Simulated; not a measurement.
# Settings compared: CrCuSe2

Input:

```yaml
crystal:
  lattice:
    - [0.0, 5.545973, 0.0]
    - [5.545973, 0.0, 0.0]
    - [2.772987, 2.772987, -5.547895]
  atoms:
    - { symbol: Cr, position: [0.5, 0.5, 0.0] }
    - { symbol: Cr, position: [0.25, 0.75, 0.5] }
    - { symbol: Cu, position: [0.0, 0.0, 0.0] }
    - { symbol: Cu, position: [0.75, 0.25, 0.5] }
    - { symbol: Se, position: [0.375, 0.345, 0.75] }
    - { symbol: Se, position: [0.655, 0.125, 0.25] }
    - { symbol: Se, position: [0.875, 0.905, 0.75] }
    - { symbol: Se, position: [0.095, 0.625, 0.25] }
  symmetry: { tolerance: 0.0003 }
kpoints:
  mp_grid: { grid: [4, 4, 4], shift: [0, 0, 0] }
magnetization:
  spin_polarized: false
scf:
  occupations: { method: cold, width: 0.0335 }
hamiltonian:
  pseudopotentials: { kind: paw }
  xc: r2scan
basis:
  ecutwfc: 500
output:
  forces: true
  stress: true
  eigenvalues: true
  write_density: true
  write_potential: true
  elf: true
  volumetric_format: npy
```

Launch command:

```bash
dft run input.yaml --threads 1 --pin off --max-ram 2560MiB --backend cpu --events-out ev --progress --plain --runs-dir out
```

Origin of the cell: a known structure type with other elements, at an estimated volume, so it need not be a known compound.

Output of this run (shortened):

```
SCF iter   1: F=—  HF=-41939.538778 eV  Δρ=3.56e-2  dr2=2.41e0  dr2_τ=1.14e-1  defer=2
SCF iter   2: F=—  HF=-41939.567832 eV  S|Δr|=    0.00e0  Δρ=2.41e-2  dr2=4.90e-1  dr2_τ=1.21e-2  defer=81
SCF iter   3: F=—  HF=-41939.507558 eV  S|Δr|=    0.00e0  Δρ=1.96e-2  dr2=6.32e-1  dr2_τ=5.61e-3  defer=81
SCF iter   4: F=—  HF=-41939.460570 eV  S|Δr|=    0.00e0  Δρ=1.09e-2  dr2=2.02e-1  dr2_τ=2.55e-3  defer=81
SCF iter   5: F=—  HF=-41939.441794 eV  S|Δr|=    0.00e0  Δρ=4.01e-3  dr2=3.53e-2  dr2_τ=6.52e-4  defer=81
SCF iter   6: F=—  HF=-41939.440582 eV  S|Δr|=    0.00e0  Δρ=1.23e-3  dr2=2.42e-3  dr2_τ=9.68e-5  defer=81
SCF iter   7: F=—  HF=-41939.440722 eV  S|Δr|=    0.00e0  Δρ=5.08e-4  dr2=5.54e-4  dr2_τ=1.10e-5  defer=81
SCF iter   8: F=—  HF=-41939.440747 eV  S|Δr|=    0.00e0  Δρ=1.30e-4  dr2=2.56e-5  dr2_τ=4.91e-7  defer=81
SCF iter   9: F=—  HF=-41939.440670 eV  S|Δr|=    0.00e0  Δρ=4.33e-5  dr2=2.81e-6  dr2_τ=3.30e-8  defer=81
SCF iter  10: F=—  HF=-41939.440670 eV  S|Δr|=    0.00e0  Δρ=9.22e-6  dr2=1.23e-7  dr2_τ=3.05e-9  defer=81
SCF iter  11: F=-41939.440670 eV  HF=-41939.440670 eV  S|Δr|=    0.00e0  Δρ=1.54e-6  dr2=4.63e-9  dr2_τ=1.39e-10
SCF 1 converged in 11 iterations: F = -41939.440670 eV  dr2 = 4.63e-9
SCF converged after 11 iterations
Stability not checked: this state was not tested for a lower state beside it, because cold or Methfessel-Paxton smearing, or corrected tetrahedra, fill the levels in a way that the test cannot read (fill_not_monotonic; […]
Free energy (F): -41939.440670 eV
Harris-Foulkes:  -41939.440670 eV  (|F-HF|=1.92e-9)
Internal energy: -41939.442084 eV  (E = F + TS)
E sigma→0 (E₀):  -41939.441141 eV
Entropy (-TS):   0.001414 eV (0.177 meV/atom)
Fermi energy:    9.178522 eV
--- Per-component energies (eV) ---
  E_band       = -3183.595081
  E_kinetic    = 1754.424667
  E_local      = -24682.135807  (includes V_loc(G=0)·N_el)
  E_nonlocal   = -1415.287440
  E_hartree    = 11412.602367
  E_xc         = -828.680998
  E_vxc        = -1061.575115  (∫ρ·V_xc dr)
  E_paw        = -13472.553609  (= ΣΔE_a)
  E_vpaw       = -667.240315  (= ΣTr[D̂ρ^β])
  E_aug_tail   = -0.000095  (compensation charges beyond the density's cutoff)
  E_vtau       = 63.009853  (kinetic-family band-sum trace: ∫τ·v_τ [+ j·A + Jᵃ·Aᵃ] dr)
  E_ewald      = -14699.605217
  E_core_change = -8.205952  (= ΣΔE_core)
  E_smearing   = 0.001414  (= −TS)
  Σ components = -41939.440670   (vs F -41939.440670, Δ=0.00e0)
--- Forces (eV/Å), atoms counted from 1 ---
[… 3 lines left out …]
  atom   4  Cu    -0.000000    -0.000000    -0.000000
  atom   5  Se     2.305412    -0.000000     0.000000
  atom   6  Se     0.000000    -2.305412    -0.000000
  atom   7  Se    -2.305412     0.000000    -0.000000
  atom   8  Se    -0.000000     2.305412     0.000000
  max |Σ_I F_I| component: 4.44e-16 eV/Å
--- Stress (GPa, compression-positive) ---
       -4.031064       0.000000      -0.000000
        0.000000      -4.031064      -0.000000
       -0.000000      -0.000000      -3.410074
  P = ⅓ Tr σ = -3.8241 GPa (-38.241 kbar)
```

The same input was run again with these changes:

1. `basis.ecutwfc` 500 → "200 eV"
2. `basis.xc_grid` default → 2; `hamiltonian.dispersion` default → d3bjatm
3. `hamiltonian.pseudopotentials` { kind: paw } → { kind: nc, accuracy: standard }; `basis.ecutwfc` 500 → "51.4 Ry"
4. `basis.ecutwfc` 500 → "600 eV"; `basis.ecutrho_ratio` default → 9; `scf.mixing.preconditioner` default → kerker_dos

| run | end | SCF iterations | P (GPa) | max force component (eV/Å) | gap on mesh (eV) | moment (μB) | ΔE(σ→0) (meV/atom) |
| --- | --- | --- | --- | --- | --- | --- | --- |
| base | converged | 11 | -3.82 | 2.305 | none | – | 0 |
| 1 | converged | 12 | -0.99 | 3.013 | none | – | 7515.17 |
| 2 | converged | 11 | -4.82 | 2.307 | none | – | – |
| 3 | converged | 10 | -6.48 | 2.540 | none | – | – |
| 4 | converged | 18 | -3.83 | 2.306 | none | – | -0.64 |

Energies are compared only where functional, datasets, charge and starting cell are the same.

Not properties of the system: run 1 (too coarse or loose: `basis.ecutwfc` = "200 eV").

Caveats of the base run: no spin polarisation, so a magnetic state may lie lower; the k mesh is coarse if the cell is a metal.

Run 1: the cutoff lies below the datasets' advice.
Run 3: the cutoff lies below the datasets' advice; the norm-conserving files were made for PBE, not for this functional.

Time of the base run: 45 s on 1 thread of Intel(R) Xeon(R) Platinum 8259CL CPU @ 2.50GHz (Skylake/Cascade Lake), with other jobs on the host, peak memory 1 GiB, from the program's own first density.
